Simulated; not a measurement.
BaGaHO₂:
```xyz
5
Lattice="3.9758 0.0000 0.0000 0.0000 3.9758 0.0000 0.0000 0.0000 3.8471" Properties=species:S:1:pos:R:3 pbc="T T T"
Ba     1.9879     1.9879     1.9235
Ga     0.0000     0.0000     0.0000
O      1.9879     0.0000     0.0000
O      0.0000     1.9879     0.0000
H      0.0000     0.0000     1.9235
```

Relaxed with PBEsol. Special points in fractions of this cell's reciprocal vectors: Γ (0.000, 0.000, 0.000); X (0.000, 0.500, 0.000); M (0.500, 0.500, 0.000); Z (0.000, 0.000, 0.500); R (0.000, 0.500, 0.500); A (0.500, 0.500, 0.500).

List the band energies nearest the valence-band maximum at these points for the unnamed program at the PBEsol with spin–orbit coupling level (PAW).

In eV from the valence-band maximum; about four levels below and three above (degenerate sets whole), none deeper than 8.9 eV; points with the same levels are listed once.

```csv
k,below,above
Γ,-0.61 -0.61 -0.55 -0.55,4.14 4.14 4.81 4.81
X,-0.93 -0.93 -0.42 -0.42,3.69 3.69 5.57 5.57
M,-0.58 -0.58 -0.08 -0.08,4.03 4.03 7.26 7.26
Z,-1.09 -1.09 -0.13 -0.13,0.35 0.35 7.25 7.25
R,-0.82 -0.82 -0.49 -0.49,4.36 4.36 4.95 4.95
A,-0.55 -0.55 0.00 0.00,6.12 6.12 6.13 6.13
```

Space group P4/mmm. The start of the workflow was typed in or built on a structure type; neither database checked (COD, Materials Project) lists it. Its standing as an ambient phase is unchecked. The cell was relaxed with PBEsol under the symmetry of its start; phonons show weakly imaginary modes.

Potentials: the earlier of the program's two PAW sets. The files were generated under PBE; for other functionals the program regenerates the frozen cores, and for LDA and PBEsol the local potential too.
